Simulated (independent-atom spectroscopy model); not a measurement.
Calculated for a thin film: kinematic factor at the mean atomic weight, Rutherford cross section in the laboratory frame with L'Ecuyer screening, area = atoms × cross section. Energy loss, isotope splitting and nuclear resonances are left out, resolution is ideal, and atoms about as light as the ion give no peak. Conditions: 2 MeV ⁴He ions, scattering angle 170°.

Question: Which composition gives this spectrum?

```
energy (keV)  relative intensity
        1607                16.9
        1766                44.7
        1844               100.0
```

In this model the signal per atom, relative to the largest, is 0.169 for the peak at 1607, 0.447 for the peak at 1766, 1.00 for the peak at 1844.

A. GeTePt
B. Ge₂TePt
C. Ge₂Te₂Pt
D. Ge₂TePt₂

Answer: A. Assignments: 1607 Ge, 1766 Te, 1844 Pt. Intensity over signal per atom gives Ge 16.9/0.169 ≈ 100, Te 44.7/0.447 ≈ 100, Pt 100.0/1.00 ≈ 100, in the ratio 1 : 1 : 1.
